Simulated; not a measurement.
With plane-wave PAW r²SCAN+D4, Ti in the hexagonal phase (P6/mmm; Ti on 1a, Ti on 2d) relaxes to a = 4.560 Å, c = 2.820 Å.

Electronic character: metallic (no gap).

This is a known high-pressure phase of the composition, computed here at zero pressure and temperature. The cell was relaxed with r²SCAN+D4 under the symmetry of its start; whether a distortion lowers the energy is not shown. No spin polarisation was allowed. The pairwise dispersion correction was not fitted to metals. Axis ratios of metals converge slowly with the k-mesh, so a and c are less sure than the volume.

Potentials: the later of the program's two PAW sets.
